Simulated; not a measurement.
GaN (zinc blende, F-43m) at seven volumes, DFT-PBE with PAW potentials, scaled uniformly. One row is withheld.

```tsv
V (Å³/atom)	P (GPa)	gap on the k-mesh (eV)
10.706	19.93	2.14
11.059	12.18	1.94
11.412	?	?
11.765	0.01	1.54
12.118	-4.75	1.35
12.471	-8.78	1.17
12.824	-12.20	1.00
```

**Question.** Fit the shown pressures and predict the withheld one.

**Answer.** P = (3/2)B₀(x^(7/2) − x^(5/2))[1 + (3/4)(B′ − 4)(x − 1)] with x = (V₀/V)^(2/3). Least squares on the six rows gives V₀ = 11.765 Å³/atom, B₀ = 171 GPa, B′ = 4.43. At V = 11.412, x = 1.0205 and P = 5.57 GPa. The run itself gave 5.60 GPa.

**Question.** Do the same for the gap.

**Answer.** A parabola in y = ln(V/V₀) gives E_g = 1.54 + (-6.3)y + (1)y² eV; at y = -0.0305 that is 1.73 eV. The run gave 1.74 eV.

Symmetry was held in the PBE relaxation. Scalar-relativistic: spin–orbit coupling is off unless named, which matters more the heavier the elements.

Potentials: the earlier of the program's two PAW sets.
